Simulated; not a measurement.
A run. Input:

Input:
```yaml
crystal:
  lattice:
    - [2.9633667785, 0.0, 0.0]
    - [0.0, 2.9633667785, 0.0]
    - [0.0, 0.0, 2.9633667785]
  atoms:
    - { symbol: Zn, position: [0.5, 0.5, 0.5] }
    - { symbol: Cu, position: [0.0, 0.0, 0.0] }
kpoints:
  mp_grid: { grid: [14, 14, 14] }
  band_path:
    path:
      - [[0.0, 0.0, 0.0], [0.0, 0.5, 0.0], [0.5, 0.5, 0.0], [0.0, 0.0, 0.0], [0.5, 0.5, 0.5], [0.0, 0.5, 0.0]]  # Γ-X-M-Γ-R-X
      - [[0.5, 0.5, 0.5], [0.5, 0.5, 0.0]]  # R-M
    npoints: 18
basis: { xc_grid: 2 }
hamiltonian:
  xc: pbe
  pseudopotentials: { kind: paw }
scf:
  n_extra_bands: 8
  convergence: { dr2_threshold: 0.0000000001 }
  occupations: { method: gaussian, width: 0.1 }
checkpoint: { write: metal.run }
output:
  forces: true
  stress: true
  eigenvalues: true
  cutoff_correction: 700 eV
  dos:
    e_range: [-15.0, 12.0]
    de: 0.05
    nscf_kmesh: { grid: [21, 21, 21] }
    projected: { site_lists: { cell: [Cu, Zn] } }
```

Output (shortened):

```
Pseudopotential: Zn, paw, valence charge 12
Pseudopotential: Cu, paw, valence charge 19
Functional definition: PBE
Crystal: 2 atoms, lattice volume = 26.023 Å³
Basis set: ecut = 420 eV, 485 PW (Γ), exchange–correlation on 40×40×40 points (8 copies of the dense FFT grid, shifted against one another)
Bands: 24, of which v1, the nominal top of the filled ones, is band 16 counted from 1 (15 counted from 0)
Symmetry: 48 space group operations
Space group: Pm-3m (ITA 221), of the structure as read, at distance tolerance 3.0e-5 Å
k-points: 120 of 2744
SCF iter   1: F=—  HF=-9944.388762 eV  |F-HF|=—  |Δ(HF+E_count)|=         —  Δρ=1.99e-3  dr2=5.80e-4  ethr=1.77e-3  ⟨swp⟩=5.3  Hψ=12032  notcnv=0  defer=22
preconditioner: auto → none
SCF iter   2: F=—  HF=-9944.389320 eV  |F-HF|=—  |Δ(HF+E_count)|=   5.58e-4  Δρ=8.44e-4  dr2=1.05e-4  ethr=1.87e-6  ⟨swp⟩=2.1  Hψ=5493  notcnv=0  defer=38
SCF iter   3: F=—  HF=-9944.389343 eV  |F-HF|=—  |Δ(HF+E_count)|=   2.32e-5  Δρ=3.54e-4  dr2=2.13e-5  ethr=3.39e-7  ⟨swp⟩=1.2  Hψ=2956  notcnv=0  defer=38
SCF iter   4: F=—  HF=-9944.389315 eV  |F-HF|=—  |Δ(HF+E_count)|=   2.76e-5  Δρ=8.09e-5  dr2=8.98e-7  ethr=6.88e-8  ⟨swp⟩=2.2  Hψ=3469  notcnv=0  defer=38
SCF iter   5: F=—  HF=-9944.389315 eV  |F-HF|=—  |Δ(HF+E_count)|=   1.40e-7  Δρ=1.61e-5  dr2=7.95e-8  ethr=2.90e-9  ⟨swp⟩=2.2  Hψ=3720  notcnv=0  defer=38
SCF iter   6: F=—  HF=-9944.389315 eV  |F-HF|=—  |Δ(HF+E_count)|=   7.31e-8  Δρ=6.89e-6  dr2=1.60e-8  ethr=2.56e-10  ⟨swp⟩=2.0  Hψ=4060  notcnv=0  defer=38
SCF iter   7: F=—  HF=-9944.389315 eV  |F-HF|=—  |Δ(HF+E_count)|=   3.92e-9  Δρ=4.86e-6  dr2=5.71e-9  ethr=5.15e-11  ⟨swp⟩=1.0  Hψ=2577  notcnv=0  defer=38
SCF iter   8: F=—  HF=-9944.389315 eV  |F-HF|=—  |Δ(HF+E_count)|=  5.04e-10  Δρ=8.54e-7  dr2=2.14e-10  ethr=1.84e-11  ⟨swp⟩=2.3  Hψ=3581  notcnv=0  defer=38
SCF iter   9: F=-9944.389315 eV  HF=-9944.389315 eV  |F-HF|=7.28e-12  |Δ(HF+E_count)|=  4.18e-11  Δρ=2.38e-7  dr2=1.70e-11  ethr=1.00e-12  ⟨swp⟩=7.3  Hψ=10878  notcnv=0
SCF 1 converged in 9 iterations: F = -9944.389315 eV  dr2 = 1.70e-11
NSCF: frozen V_eff on 110 k-points
NSCF: frozen V_eff on 286 k-points
SCF converged after 9 iterations
Free energy (F): -9944.389315 eV
Harris-Foulkes:  -9944.389315 eV  (|F-HF|=7.28e-12)
Internal energy: -9944.387716 eV  (E = F + TS)
E sigma→0 (E₀):  -9944.388515 eV
Entropy (-TS):   -0.001599 eV (-0.800 meV/atom)
Estimated correction to a cutoff of 700 eV: -0.005696 eV
Fermi energy:    14.183180 eV
--- Per-component energies (eV) ---
  E_band       = -326.963225
  E_kinetic    = 431.201521
  E_local      = -5836.807145  (includes V_loc(G=0)·N_el)
  E_nonlocal   = 1001.537907
  E_hartree    = 2545.660712
  E_xc         = -227.444261
  E_vxc        = -168.457863  (∫ρ·V_xc dr)
  E_paw        = -3488.840626  (= ΣΔE_a)
  E_vpaw       = -845.758716  (= ΣTr[D̂ρ^β])
  E_aug_tail   = -0.000145  (compensation charges beyond the density's cutoff)
  E_ewald      = -4369.695678
  E_smearing   = -0.001599  (= −TS)
  E_closure    =  0.000000  (closes the sum)
  Σ components = -9944.389315   (vs F -9944.389315, Δ=0.00e0)
  [band-id]    e_kinetic+e_local+e_nonlocal+2·e_hartree+e_vxc+e_vpaw+e_augmentation_tail = -326.963018   (vs E_band -326.963225, Δ=2.07e-4)
--- Forces (eV/Å), atoms counted from 1 ---
  atom   1  Zn     0.00000000     0.00000000     0.00000000
  atom   2  Cu     0.00000000     0.00000000     0.00000000
  max |Σ_I F_I| component: 0.0 eV/Å
--- Stress (GPa, compression-positive) ---
       -0.001823       0.000000       0.000000
        0.000000      -0.001823       0.000000
        0.000000       0.000000      -0.001823
  P = ⅓ Tr σ = -0.0018 GPa (-0.018 kbar)
--- Band table (eV; the first three rows and the last of 120) ---
  k-point 0: bands = ["-98.7805", "-56.1501", "-56.1501", "-56.1501", "3.9480", "6.4093", "6.4093", "7.0782", "7.0782", "7.0782", "10.6678", "10.6678", "11.5015", "11.5015", "11.5015", "20.2895", "20.2895", "20.2895", "25.2880", "25.2880", "26.1104", …
  k-point 1: bands = ["-98.7805", "-56.1506", "-56.1501", "-56.1501", "4.0393", "6.4195", "6.4285", "7.0702", "7.0702", "7.0821", "10.6627", "10.6762", "11.4709", "11.4709", "11.4980", "19.4149", "20.4282", "20.4282", "25.3359", "25.6933", "26.7774", …
  k-point 2: bands = ["-98.7804", "-56.1519", "-56.1500", "-56.1500", "4.3101", "6.4483", "6.4848", "7.0479", "7.0479", "7.0931", "10.6482", "10.6947", "11.3878", "11.3878", "11.4882", "17.7157", "20.8348", "20.8348", "25.4809", "25.9235", "28.8521", …
  k-point 119: bands = ["-98.7791", "-56.1577", "-56.1577", "-56.1577", "6.5166", "6.5166", "6.5166", "7.3673", "7.3673", "9.9702", "9.9702", "9.9702", "11.7548", "11.7548", "17.8834", "18.4396", "18.4396", "18.4396", "18.6390", "18.6390", "18.6390", …
```

Cost: very roughly 21 core-seconds on shared cores.

Symmetry was held in the PBE relaxation. The run is not spin-polarised.

Potentials: the later of the program's two PAW sets.

The program is a plane-wave DFT code.
